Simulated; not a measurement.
An input:

Input:
```yaml
crystal:
  lattice:
    - [0.0, 1.989252524, 1.989252524]
    - [1.989252524, 0.0, 1.989252524]
    - [1.989252524, 1.989252524, 0.0]
  atoms:
    - { symbol: Al, position: [0.0, 0.0, 0.0] }
kpoints:
  mp_grid: { grid: [18, 18, 18] }
basis: { xc_grid: 2 }
hamiltonian:
  xc: pbe
  dispersion: d3bj
  pseudopotentials: { paw: { folder: ./paw }, kind: paw }
scf:
  occupations: { method: gaussian, width: 0.1 }
relax:
  f_tol: 0.002
  max_steps: 60
  cell: { stress_tol: 0.015 }
output: { eigenvalues: true }
```

### Question
How many symmetry operations and irreducible k-points will the run report?

### Answer
48 operations, 195 of 5832 k-points.

### Question
With a cutoff of 420 eV, how many plane waves at Γ?

### Answer
331.

It took about 7 core-seconds (a rough figure) on shared server cores.

Space group Fm-3m (fcc (Cu type)). Symmetry was held in the PBE+D3(BJ) relaxation. The pairwise dispersion correction was not fitted to metals.

Potentials: the earlier of the program's two PAW sets.

The program is a plane-wave DFT code.
